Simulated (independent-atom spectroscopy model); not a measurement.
TePt: microprobe k-ratios

Material: TePt, density 11.828 g/cm³ (from a cell in the Crystallography Open Database). k-ratios are calculated against notional pure-element standards by Monte Carlo with 8000 tracks; absorption is included, secondary fluorescence is not, and H to Be give no line.

Beam 20 keV at normal incidence, take-off angle 40°.

```
 line  mass share (%)  k-ratio  k / mass fraction  escaping fraction  mean depth (nm)
Te Lα            39.5    0.334               0.84               0.70              230
Pt Mα            60.5    0.537               0.89               0.59              250
```

Run: 0.58 s of CPU time on 1 thread of Intel(R) Xeon(R) Processor @ 2.60GHz (shared host), peak memory 0.87 GiB. The time includes the standards where they had not yet been cached.
